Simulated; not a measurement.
BeSe (zinc blende, space group No. 216), a = b = c = 5.162 Å, α = β = γ = 90.00°; the cell used has 2 atoms.

Relaxed with r²SCAN.

Give the optical modes at the zone centre with their infrared and Raman activity from DFPT, r²SCAN in a plane-wave PAW code.

Transverse frequencies, without the LO–TO term; a row sums one degenerate level.

| ω (cm⁻¹) | degeneracy | IR ((D/Å)²/amu) | Raman (Å⁴/amu) | activity | symmetry |
|---|---|---|---|---|---|
| 496 | 3 | 22.62 | 77 | IR+Raman | T2 |

How high does the top mode go among those that the LO–TO term moves?

575 cm⁻¹ for q along x.

Space group F-43m (zinc blende). Symmetry was held in the r²SCAN relaxation; phonons on a q-mesh show no instability.

Potentials: the later of the program's two PAW sets.
